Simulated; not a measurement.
CsH:
Space group Fm-3m (No. 225); a = 6.3809 Å, b = 6.3809 Å, c = 6.3809 Å, α = 90.00°, β = 90.00°, γ = 90.00°

```csv
atom,site,symmetry,x,y,z
Cs,4a,m-3m,0.0000,0.0000,0.0000
H,4b,m-3m,0.5000,0.5000,0.5000
```
(The calculation used a cell of 2 atoms; values per cell refer to that cell.)

Relaxed with r²SCAN.

### Question
Decompose the optical modes at the zone centre into irreducible representations, and say which are infrared and Raman allowed.

### Answer
Point group m-3m: Γ_opt = T1u. Infrared: T1u. Raman: none.

### Question
Assign frequencies (DFPT, plane-wave PAW r²SCAN; without the LO–TO term).

### Answer
T1u 402 cm⁻¹.

The first step of the workflow began from a Materials Project structure, measured or hypothetical; the Crystallography Open Database files this formula in space group No. 225, but the cells were not matched. Its standing as an ambient phase is unchecked. Symmetry was held in the r²SCAN relaxation; phonons on a q-mesh show no instability. Spin–orbit coupling is left out wherever it is not named.

Potentials: the later of the program's two PAW sets.
